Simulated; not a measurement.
Data:

RbCl (rock salt), conventional cell a = 6.614 Å, b = 6.614 Å, c = 6.614 Å, α = 90.00°, β = 90.00°, γ = 90.00°. The calculation uses the primitive cell of 2 atoms, to which meshes and values per cell refer.

Equation-of-state scan: isotropic scaling of the cell above, V₀ being its volume. Symmetry pins the atoms to their sites.

All values below come from r2SCAN (plane waves to 500 eV, PAW, scalar-relativistic). k mesh 9×9×9 (Γ-centred), Fermi-Dirac smearing 0.05 eV. E stands for the smeared free energy. Compression counts positive. RbCl was relaxed with its symmetry unable to fall. The zero of ΔE is the relaxed starting cell.

The scan covers V/V₀ from 0.900 to 1.100 in 13 points.

Task: What is ΔE at V/V₀ = 1.100?

Result: 15.4 meV/atom.

Task: What is ΔE at V/V₀ = 0.900?

Result: 23.5 meV/atom.

Task: What pressure does the cell carry at V/V₀ = 0.900?

Result: 2.31 GPa.

(A scan under strain: stresses follow from slopes of the energy per volume, elastic moduli from its curvatures.)
